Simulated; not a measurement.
CuRuF6: settings compared

input.yaml:

```yaml
crystal:
  lattice:
    - [2.915361, 1.431207, 4.095352]
    - [-2.142389, 4.374489, -0.046503]
    - [-2.374684, 1.390003, 4.078425]
  atoms:
    - { symbol: F, position: [0.75255, 0.24471, 0.121492] }
    - { symbol: F, position: [0.261983, 0.760575, 0.864253] }
    - { symbol: F, position: [0.734727, 0.608157, 0.533695] }
    - { symbol: F, position: [0.25315, 0.38591, 0.465618] }
    - { symbol: Ru, position: [0.494928, 0.509668, 0.997562], spin: 1.2 }
    - { symbol: Cu, position: [9.7e-05, 0.009414, 0.993486], spin: 0.6 }
    - { symbol: F, position: [0.251481, 0.139019, 0.129519] }
    - { symbol: F, position: [0.74739, 0.866265, 0.892084] }
kpoints:
  mp_grid: { grid: [4, 4, 5], shift: [0.0, 0.5, 0.0] }
magnetization:
  spin_polarized: true
scf:
  occupations: { method: fermi_dirac }
hamiltonian:
  pseudopotentials: { kind: paw }
  xc: pbe
basis:
  ecutwfc: 420
output:
  forces: true
  stress: true
  eigenvalues: true
  write_density: true
  write_potential: true
  elf: true
  volumetric_format: npy
```

Launch command:

```bash
dft run input.yaml --threads 1 --pin off --max-ram 2560MiB --backend cpu --events-out ev --progress --plain --runs-dir out
```

Origin of the cell: a cell with some sites substituted, so it need not be a known compound.

The smearing width isn't typed, so it takes its default of 0.1 eV.

Output of this run (shortened):

```
Pseudopotentials: kind: paw
Pseudopotential: F, paw, valence charge 7, recommended cutoff 420 eV (normal), F.paw
Pseudopotential: Ru, paw, valence charge 16, recommended cutoff 420 eV (normal), Ru.paw
Pseudopotential: Cu, paw, valence charge 19, recommended cutoff 420 eV (normal), Cu.paw
Functional definition: PBE
  exchange = pbe_x(kappa = kappa, mu = beta*pi^2/3)
  correlation = pbe_c(beta = beta)
Crystal: 8 atoms, lattice volume = 95.212 Å³
Basis set: ecut = 420 eV, 1857 PW (Γ), exchange–correlation on 72×72×72 points (8 copies of the dense FFT grid, shifted against one another)
Bands: 48, of which v1, the nominal top of the filled ones, is band 39 counted from 1 (38 counted from 0)
Symmetry: 1 space group operations
Space group: P1 (ITA 1), of the structure as read, at distance tolerance 4.6e-5 Å
[… 9 lines left out …]
Initial density: superposition of atomic densities (chi_scale 0.1, normalization cell, long waves kept (reshape's long-wave potential 0.04 eV rms))
Starting moments: Σ|m| = 1.8 μB on 2 of 8 sites
Functional: x = pbe(κ = 0.804, μ = 0.219515), c = pbe(β = 0.066725)
SCF iter   1: F=—  HF=-17357.660211 eV  Δρ=1.01e-1  dr2=2.69e1  dr2_m=9.78e-1  M=2.760 μB ∫|m|=2.785 μB  defer=5
SCF iter   2: F=—  HF=-17351.469729 eV  Δρ=5.52e-2  dr2=8.93e0  dr2_m=6.78e-1  M=2.938 μB ∫|m|=2.965 μB  defer=199
SCF iter   3: F=—  HF=-17349.718035 eV  Δρ=5.67e-2  dr2=4.34e0  dr2_m=1.26e-1  M=1.966 μB ∫|m|=2.006 μB  defer=196
SCF iter   4: F=—  HF=-17349.797755 eV  Δρ=2.43e-2  dr2=2.02e0  dr2_m=1.69e-1  M=2.882 μB ∫|m|=2.917 μB  defer=176
SCF iter   5: F=—  HF=-17349.789099 eV  Δρ=1.94e-2  dr2=1.40e-1  dr2_m=1.10e-1  M=2.649 μB ∫|m|=2.681 μB  defer=183
[… 10 lines left out …]
SCF iter  16: F=—  HF=-17349.973215 eV  Δρ=2.58e-5  dr2=1.39e-6  dr2_m=1.02e-7  M=2.996 μB ∫|m|=3.039 μB  defer=183
SCF iter  17: F=—  HF=-17349.973215 eV  Δρ=1.83e-5  dr2=4.18e-7  dr2_m=8.49e-8  M=2.996 μB ∫|m|=3.039 μB  defer=183
SCF iter  18: F=—  HF=-17349.973215 eV  Δρ=4.66e-6  dr2=2.28e-8  dr2_m=6.43e-9  M=2.996 μB ∫|m|=3.039 μB  defer=183
SCF iter  19: F=—  HF=-17349.973215 eV  Δρ=8.56e-6  dr2=6.95e-8  dr2_m=1.41e-8  M=2.996 μB ∫|m|=3.039 μB
SCF iter  20: F=-17349.973215 eV  HF=-17349.973215 eV  Δρ=3.27e-6  dr2=1.44e-8  dr2_m=1.72e-9  M=2.996 μB ∫|m|=3.039 μB
SCF 1 converged in 20 iterations: F = -17349.973215 eV  dr2 = 1.44e-8
SCF converged after 20 iterations
Magnetization: 2.9955 μB (39.9978 up, 37.0022 down)
Absolute magnetization: 3.0393 μB (∫|ρ↑−ρ↓|, with the PAW one-centre terms)
Spin contamination: 0.0045 ħ² per cell (⟨S²⟩ above its minimum at these occupations)
Per-site moments (μB) at R_I (Å): [(0.079802, 0.751649), (0.098682, 0.763228), (0.127661, 0.758340), (0.123525, 0.751282), (1.157118, 0.751282), (0.590393, 0.751649), (0.105964, 0.764927), (0.102936, 0.759374)]
Free energy (F): -17349.973215 eV
Harris-Foulkes:  -17349.973215 eV  (|F-HF|=1.41e-8)
Internal energy: -17349.886265 eV  (E = F + TS)
E sigma→0 (E₀):  -17349.929740 eV
Entropy (-TS):   -0.086950 eV (-10.869 meV/atom)
Fermi energy:    6.607507 eV
--- Per-component energies (eV) ---
  E_band       = -1063.424466
  E_kinetic    = 2046.518825
  E_local      = -11638.041163  (includes V_loc(G=0)·N_el)
  E_nonlocal   = 1184.578601
  E_hartree    = 4688.354730
  E_xc         = -752.563935
  E_vxc        = -960.109453  (∫ρ·V_xc dr)
  E_paw        = -6329.875217  (= ΣΔE_a)
  E_vpaw       = -1073.098867  (= ΣTr[D̂ρ^β])
  E_aug_tail   = 0.012219  (compensation charges beyond the density's cutoff)
  E_ewald      = -6548.870325
  E_smearing   = -0.086950  (= −TS)
  Σ components = -17349.973215   (vs F -17349.973215, Δ=0.00e0)
[… 4 lines left out …]
  atom   4  F     -1.781926     0.519904     0.977377
  atom   5  Ru     1.741555    -0.380151     1.752434
  atom   6  Cu     0.613891     0.021027     1.099716
  atom   7  F      0.024289    -1.552898    -0.282568
  atom   8  F      0.005129     0.299480    -1.111548
  max |Σ_I F_I| component: 1.62e-6 eV/Å
--- Stress (GPa, compression-positive) ---
       20.969228      -1.182569      -1.359004
       -1.182568      19.599056       2.851485
       -1.359004       2.851486      17.928804
  P = ⅓ Tr σ = 19.4990 GPa (194.990 kbar)
```

The same input was run again with these changes:

1. `scf.eigensolver.kind` default → davidson; `basis.precision` default → f64
2. `scf.occupations.width` default → 0.05
3. `scf.initial_density.chi_scale` default → 0.0; `scf.occupations.width` default → 0.001
4. `hamiltonian.hubbard` default → { sites: [{ species: Cu, l: f, u_eff: 4.0 }] }; `scf.max_iter` default → 75

| run | end | SCF iterations | P (GPa) | max force component (eV/Å) | gap on mesh (eV) | moment (μB) | ΔE(σ→0) (meV/atom) |
| --- | --- | --- | --- | --- | --- | --- | --- |
| base | converged | 20 | 19.50 | 1.782 | none | 3.00 | 0 |
| 1 | converged | 18 | 19.50 | 1.782 | none | 3.00 | 0.00 |
| 2 | converged | 19 | 19.44 | 1.751 | none | 3.00 | -0.58 |
| 3 | converged | 19 | 19.42 | 1.736 | none | 3.00 | -0.61 |
| 4 | input refused | 0 | – | – | – | – | – |

Energies are compared only where functional, datasets, charge and starting cell are the same.

Caveats of the base run: one start, so the magnetic state may not be the lowest; the k mesh is coarse if the cell is a metal.

The base run ran for 86 s on 1 thread of Intel(R) Xeon(R) Platinum 8259CL CPU @ 2.50GHz (Skylake/Cascade Lake) (shared host), peak memory 0.59 GiB, from the program's own first density.
